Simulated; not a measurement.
MgSe:
```cif
data_MgSe
_chemical_formula_sum 'Se1 Mg1'
_space_group_name_H-M_alt 'P 1'
_space_group_IT_number 1
_cell_length_a 4.23917
_cell_length_b 4.23917
_cell_length_c 4.23917
_cell_angle_alpha 60.000
_cell_angle_beta 60.000
_cell_angle_gamma 60.000
loop_
_space_group_symop_operation_xyz
  'x, y, z'
loop_
_atom_site_label
_atom_site_type_symbol
_atom_site_fract_x
_atom_site_fract_y
_atom_site_fract_z
_atom_site_occupancy
Se1 Se 0.75000 0.75000 0.75000 1
Mg1 Mg 0.00000 0.00000 0.00000 1
```

Relaxed with PBE.

Question: Decompose the optical modes at the zone centre into irreducible representations, and say which are infrared and Raman allowed.

Answer: Point group -43m: Γ_opt = T2. Infrared: T2. Raman: T2.

Question: Assign frequencies (DFPT, the unnamed program at the PBE level (PAW); without the LO–TO term).

Answer: T2 261 cm⁻¹.

Space group F-43m (zinc blende). A made-up cell: these elements were put on the sites of a structure type; the Crystallography Open Database copy checked does not list it. COD files the formula under space group No. 225, so this cell is another polymorph or a model. Whether it is the stable phase at ambient conditions was not checked. The cell was relaxed with PBE under the symmetry of its start; phonons on a q-mesh show no instability.

Potentials: the later of the program's two PAW sets.
